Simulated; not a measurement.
A starting guess for YNbN$_{3}$:

```
CELL_PARAMETERS angstrom
      4.06000     0.00000     0.00000
      0.00000     4.06000     0.00000
      0.00000     0.00000     4.06000
ATOMIC_POSITIONS crystal
  Y  0.00000 0.00000 0.00000
  Nb 0.50000 0.50000 0.50000
  N  0.50000 0.50000 0.00000
  N  0.50000 0.00000 0.50000
  N  0.00000 0.50000 0.50000
```

Spin-polarised; directions of the starting spins, atom by atom: 0 ↑ 0 0 0.

**Question.** What pressure does r²SCAN (plane waves, PAW) find here?

**Answer.** -4.1 GPa.

**Question.** Cell and atoms are relaxed under the start's symmetry. What changes?

**Answer.** The volume shrinks by 2.0 % and the energy changes by -3 meV/atom; space group Pm-3m. Structure at the end of this first relaxation, on a coarse k-mesh:
```
CELL_PARAMETERS angstrom
      4.03308     0.00000     0.00000
      0.00000     4.03308     0.00000
      0.00000     0.00000     4.03308
ATOMIC_POSITIONS crystal
  Y  0.00000 0.00000 0.00000
  Nb 0.50000 0.50000 0.50000
  N  0.50000 0.50000 0.00000
  N  0.50000 0.00000 0.50000
  N  0.00000 0.50000 0.50000
```

The start of the workflow was typed in or built on a structure type; neither database checked (COD, Materials Project) lists it. Whether it is the stable phase at ambient conditions was not checked. The cell was relaxed with r²SCAN under the symmetry of its start; whether a distortion lowers the energy is not shown. The relaxed cell shown keeps a net moment of about 0.6 μB, mostly on N; whether another magnetic state lies lower was not checked.

Potentials: the later of the program's two PAW sets.
